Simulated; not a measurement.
GaBO3:
Space group R-3c, hexagonal axes (No. 167); a = b = 4.5849 Å, c = 14.1750 Å, α = β = 90.00°, γ = 120.00°

```tsv
atom	site	symmetry	x	y	z
Ga	6b	-3.	0.0000	0.0000	0.0000
B	6a	32	0.0000	0.0000	0.2500
O	18e	.2	0.3011	0.3011	0.2500
```
(The calculation used a cell of 10 atoms; values per cell refer to that cell.)

This is the PBEsol-relaxed structure.

Problem. All from DFT-PBEsol with PAW potentials, unless another level is named. Give the electronic dielectric constant ε∞ (DFPT).

Solution. 3.90 (xx = yy), 3.48 (zz).

Problem. Give the Born charges (a third of the trace).

Solution. Ga +3.46, B +2.26, O -1.91 e.

Problem. What about the static dielectric constant ε0 (ions relaxed, cell fixed)?

Solution. 10.4 (xx = yy), 11.1 (zz).

The first step of the workflow began from a Materials Project structure, measured or hypothetical; the Crystallography Open Database files this formula in space group No. 167, but the cells were not matched. Its standing as an ambient phase is unchecked. Symmetry was held in the PBEsol relaxation; phonons on a q-mesh show no instability. Scalar-relativistic: spin–orbit coupling is off unless named, which matters more the heavier the elements.

Potentials: the later of the program's two PAW sets.
